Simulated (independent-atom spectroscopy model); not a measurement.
# X-ray reflectivity of AlN / Si / CuO / Fe / GaN

Calculated: specular X-ray reflectivity by Parratt recursion with Névot-Croce roughness and Henke factors; no beam divergence or background; θ is the grazing angle of incidence, not 2θ. Photon energy 8047.8 eV; layers from the top.

| layer | density (g/cm³) | thickness (nm) | roughness of its top (nm) |
| --- | --- | --- | --- |
| AlN | 3.22 | 48.6 | 0.76 |
| Si | 2.32 | 10.7 | 0.65 |
| CuO | 5.79 | 14.9 | 0.69 |
| Fe | 7.67 | 3.58 | 0.96 |
| GaN | 6.15 | substrate | 0.3 |

(θ (°), log₁₀ R): (0.060, 0.00), (0.070, 0.00), (0.080, 0.00), (0.090, 0.00), (0.100, 0.00), (0.110, -0.01), (0.120, -0.01), (0.130, -0.01), (0.140, -0.01), (0.150, -0.01), (0.160, -0.01), (0.170, -0.01), (0.180, -0.01), (0.190, -0.01), (0.200, -0.01), (0.210, -0.02), (0.220, -0.02), (0.230, -0.02), (0.240, -0.03), (0.250, -0.04), (0.260, -0.35), (0.270, -0.13), (0.280, -0.60), (0.290, -0.22), (0.300, -0.13), (0.310, -0.23), (0.320, -0.40), (0.330, -0.22), (0.340, -0.27), (0.350, -0.60), (0.360, -1.46), (0.370, -1.26), (0.380, -1.26), (0.390, -1.59), (0.400, -1.48), (0.410, -1.37), (0.420, -1.70), (0.430, -2.65), (0.440, -1.62), (0.450, -1.26)

The reflectivity stays below one half from 0.35° on. Away from its ends the grid shows 6 minima deeper than 0.02 in log₁₀ R, and log₁₀ R is -1.3 at 0.45°.
